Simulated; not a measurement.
According to DFT-PBEsol with PAW potentials, TaRu in the CsCl type structure (Pm-3m) relaxes to a = 3.139 Å. Its formation energy from the elements is -0.26 eV/atom, with no fitted shifts.

Electronic character: metallic (no gap). Gap from PBEsol with spin–orbit coupling: none (metallic).

The bulk modulus is 272 GPa. The relaxed-ion elastic constants in GPa are C11 = 166, C12 = 325, C44 = 88.9. The highest mode at Γ lies at 146 cm^-1.

The first step of the workflow began from a Materials Project structure, measured or hypothetical; the Crystallography Open Database files this formula in space group No. 221, but the cells were not matched. Whether it is the stable phase at ambient conditions was not checked. Symmetry was held in the PBEsol relaxation. At this level the phase is mechanically unstable. No spin polarisation was allowed. As this level gives no gap, shear constants depend on the k-mesh and smearing (Fermi–Dirac, 0.1 eV here). As this level gives no gap, phonon frequencies hold no LO–TO term and depend on the k-mesh and smearing (Fermi–Dirac, 0.1 eV here). On the denser mesh and wider smearing of the elastic run this cell carries a stress of 0.4 GPa. The references are the lowest solids computed at this level, not always the standard phases. Spin–orbit coupling is left out wherever it is not named.

Potentials: the later of the program's two PAW sets.
